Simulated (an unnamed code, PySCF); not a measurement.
# HNaO (SMILES [OH][Na]): values from several kinds of calculation

**Molecular properties.** Dipole moment: 6.63 D (B3LYP/def2-TZVPD, PySCF) [1]. Dipole moment: 6.66 D (M06-2X/def2-TZVPD, PySCF) [2]. Dipole moment: 6.55 D (PBE/def2-TZVPD, PySCF) [1]. Dipole moment: 6.65 D (r2SCAN/def2-TZVPD, PySCF) [2]. Dipole moment: 6.75 D (ωB97X/def2-TZVPD, PySCF) [1]. Highest occupied level: -5.06 eV (B3LYP/def2-TZVPD, PySCF) [1]. Highest occupied level: -6.92 eV (M06-2X/def2-TZVPD, PySCF) [2]. Highest occupied level: -3.79 eV (PBE/def2-TZVPD, PySCF) [1]. Highest occupied level: -3.98 eV (r2SCAN/def2-TZVPD, PySCF) [2]. Highest occupied level: -7.79 eV (ωB97X/def2-TZVPD, PySCF) [1]. Mean static polarisability: 22.2 bohr³ (B3LYP/def2-TZVPD, PySCF) [1]. Mean static polarisability: 18.7 bohr³ (M06-2X/def2-TZVPD, PySCF) [2]. Mean static polarisability: 26.2 bohr³ (PBE/def2-TZVPD, PySCF) [1]. Mean static polarisability: 22.8 bohr³ (r2SCAN/def2-TZVPD, PySCF) [2]. Mean static polarisability: 20.4 bohr³ (ωB97X/def2-TZVPD, PySCF) [1]. Orbital gap: 3.49 eV (B3LYP/def2-TZVPD, PySCF) [1]. Orbital gap: 5.63 eV (M06-2X/def2-TZVPD, PySCF) [2]. Orbital gap: 2.00 eV (PBE/def2-TZVPD, PySCF) [1]. Orbital gap: 2.95 eV (r2SCAN/def2-TZVPD, PySCF) [2]. Orbital gap: 7.83 eV (ωB97X/def2-TZVPD, PySCF) [1]. Atomisation energy De: 187.8 kcal/mol (CCSD(T)/CBS(def2-TZVPPD,def2-QZVPPD), the unnamed code) [3].

[1] gas phase, geometry ωB97X-D3(BJ)/def2-TZVPD. [2] gas phase, geometry PBE0-D3(BJ)/def2-TZVPD. [3] geometry B3LYP-D3(BJ)/def2-TZVP (unnamed code). Frozen core, no spin-orbit coupling.

Levels differ between rows, so values are not all on one footing.
